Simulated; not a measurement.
# CmP (antiNiAs structure)

The computed numbers are results of PBE, scalar-relativistic (collinear spin) in a plane-wave PAW code at 420 eV, 10×10×6 k-mesh, Gaussian smearing of 0.05 eV; PAW files: the program's generated set soft_2.

```cif
data_structure
_symmetry_space_group_name_H-M 'P 1'
_symmetry_Int_Tables_number 1
_cell_length_a 4.0066
_cell_length_b 4.0066
_cell_length_c 6.8101
_cell_angle_alpha 90.000
_cell_angle_beta 90.000
_cell_angle_gamma 120.000
_cell_volume 94.68
loop_
_atom_site_label
_atom_site_type_symbol
_atom_site_fract_x
_atom_site_fract_y
_atom_site_fract_z
_atom_site_occupancy
Cm1 Cm 0.33333 0.66667 0.25000 1
Cm2 Cm 0.66667 0.33333 0.75000 1
P1 P 0.00000 0.00000 0.00000 1
P2 P 0.00000 0.00000 0.50000 1
```

This is a trial structure: such lanthanide and actinide compounds mostly take the rock-salt structure.

The geometry is fixed. Moments are started on Cm in several ways. Signs follow the order of those atoms. q is the propagation vector of an order in a doubled cell, in units of this cell's reciprocal vectors; doubled cells take an equivalent mesh or are counted from a ferromagnetic run in the same cell, unless said otherwise. Energies count from the first row, the state in which the cell was relaxed.

The starts:
- ferromagnetic
- no spin polarisation
- antiferromagnetic in the cell, signs +-
- antiparallel, q = (0, 0, 1/2), signs ++--
- antiparallel, q = (0, 1/2, 0), signs ++--

Question: Which start ends lowest?

Answer: Lowest: ferromagnetic.

| start | largest typed moment (μB) | ΔE (meV/atom) | gap on the mesh (eV) | P (GPa) | final spin moments (μB) |
| --- | --- | --- | --- | --- | --- |
| ferromagnetic | 7.31 | 0.0 | metal | 0.0 | Cm 6.65; P -0.11 |
| no spin polarisation | 0.00 | 2447.4 | metal | -10.0 | none |
| antiferromagnetic in the cell, signs +- | 7.00 | 11.5 | metal | 0.2 | Cm 6.61, -6.61 |
| antiparallel, q = (0, 0, 1/2), signs ++-- | 7.00 | 12.3 | metal | 0.2 | Cm 6.62, -6.62; P -0.07, 0.07 |
| antiparallel, q = (0, 1/2, 0), signs ++-- | 7.00 | 13.3 | metal | 0.1 | Cm 6.61, -6.61 |

The program noted a lower state or an instability beside: antiferromagnetic in the cell, signs +-; antiparallel, q = (0, 0, 1/2), signs ++--; antiparallel, q = (0, 1/2, 0), signs ++--. The lower rows of the table may be what it saw.

The row without spin polarisation prices the pairing of the open shell's electrons, not a magnetic ordering energy.

Only orders that fit these small cells were tried, so the real crystal's order may be another.

Hund's first rule gives Cm³⁺ with 7 f electrons 7 unpaired spins, a spin moment of 7 μB; the run has 6.65 μB on Cm (atomic spheres) and 7.16 f electrons on orthogonalised orbitals. The moment is close to the ion's, so in this run the shell is localised and nearly fully polarised.

Without a U the 5f levels of Cm lie too near the Fermi level, so their share of the states there, and what hangs on it, is overstated. Scalar-relativistic only: spin–orbit splittings of the heavy atoms' levels are missing. Site moments are of spin, integrated over atomic spheres.

A lower state of the open shells can't be excluded.

Timing: 7 of the runs behind this (inputs of 4 to 8 atoms) took 11 s to 1.7 min of wall time each (median 42 s), on 2 threads (processor not recorded). Of these: PBE single point (5 runs, 4 to 8 atoms), 11 s to 1.7 min each; PBE fixed-volume relaxation (4 atoms), 42 s. This isn't a like-for-like benchmark. The program was a development build.
